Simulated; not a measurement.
## Relaxing a structure of AlFe

The start is a database structure of AlFe (Materials Project). A full variable-cell relaxation at zero pressure is run with PBE (plane waves to 420 eV, PAW, scalar-relativistic). The first steps use a coarse 11×11×11 k-mesh.

Starting cell:
```
AlFe
1.0
    2.84551     0.00000     0.00000
    0.00000     2.84551     0.00000
    0.00000     0.00000     2.84551
Al Fe
1 1
Cartesian
  0.00000   0.00000   0.00000
  1.42275   1.42275   1.42275
```
Spin-polarised start, with parallel moments on Fe.

What pressure does the first self-consistent step give?

+5.8 GPa (positive: the cell is compressed).


What magnetic moments remain?

Net 0.35 μB/atom, ferromagnetic.

What does it relax into? Give the structure.


Space group Pm-3m (No. 221); a = b = c = 2.8748 Å, α = β = γ = 90.00°

```tsv
atom	site	symmetry	x	y	z
Al	1a	m-3m	0.0000	0.0000	0.0000
Fe	1b	m-3m	0.5000	0.5000	0.5000
```

The space group stays Pm-3m (No. 221) (the run could not lower it); the end is CsCl type, with 2 atoms in the primitive magnetic cell. Final values are on a 16×16×16 k-mesh of the relaxed cell. Spin state reached: ferromagnetic (net 0.35 μB/atom), from parallel starting moments; other spin orders were not run from this start.

The run could not lose the symmetry of its start.

All atoms sit on sites fixed by symmetry, so only the cell could relax.
